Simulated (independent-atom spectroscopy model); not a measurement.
X-ray reflectivity of SnO₂ / Si₃N₄ / SrTiO₃ / Si

Calculated: specular X-ray reflectivity by Parratt recursion with Névot-Croce roughness and Henke factors; no beam divergence or background; θ is the grazing angle of incidence, not 2θ. Photon energy 8047.8 eV; layers from the top.

| layer | density (g/cm³) | thickness (nm) | roughness of its top (nm) |
| --- | --- | --- | --- |
| SnO₂ | 6.49 | 7.06 | 0.36 |
| Si₃N₄ | 2.99 | 10.3 | 0.76 |
| SrTiO₃ | 4.63 | 25.7 | 0.82 |
| Si | 2.33 | substrate | 0.85 |

```
θ (°)  log₁₀ R
 0.07    -0.02
 0.09    -0.02
 0.11    -0.03
 0.13    -0.03
 0.15    -0.04
 0.17    -0.04
 0.19    -0.05
 0.21    -0.06
 0.23    -0.07
 0.25    -0.09
 0.27    -0.13
 0.29    -0.36
 0.31    -0.46
 0.33    -0.37
 0.35    -0.56
 0.37    -0.51
 0.39    -0.56
 0.41    -0.79
 0.43    -1.03
 0.45    -1.03
 0.47    -1.10
 0.49    -1.37
 0.51    -1.60
 0.53    -1.50
 0.55    -1.47
 0.57    -1.64
 0.59    -1.93
 0.61    -2.05
 0.63    -2.02
 0.65    -2.15
 0.67    -2.61
 0.69    -3.35
 0.71    -2.91
 0.73    -2.72
 0.75    -2.89
 0.77    -3.00
 0.79    -2.71
 0.81    -2.52
 0.83    -2.54
 0.85    -2.74
```

The reflectivity stays below one half from 0.29° on. Away from its ends the grid shows 6 minima deeper than 0.02 in log₁₀ R, and log₁₀ R is -2.7 at 0.85°.
